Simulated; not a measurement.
Q: Each is relaxed and computed with PBE in a plane-wave PAW code. Which is the only metal?
A. BAs, zinc blende
B. GaAs, P6_222 (Ga on 3d, As on 3c)
C. Al3GaAs4, P-4m2 (Pearson symbol tP8)
D. AlGa3As4, P-4m2 (Pearson symbol tP8)

A: B, GaAs, P6_222 (Ga on 3d, As on 3c). GaAs: metal; AlGa3As4: gap 0.53 eV (direct); BAs: gap 1.20 eV (indirect); Al3GaAs4: gap 1.27 eV (direct). Typed or built starts, not in the databases checked: GaAs, P6_222 (Ga on 3d, As on 3c); AlGa3As4, P-4m2 (Pearson symbol tP8); Al3GaAs4, P-4m2 (Pearson symbol tP8). Not the usual ambient phase: GaAs, P6_222 (Ga on 3d, As on 3c). All cells were relaxed under the symmetry of their starts (and spin orders); stability against distortions was not tested throughout. Spin–orbit coupling is left out wherever it is not named.

Potentials: the earlier of the program's two PAW sets.
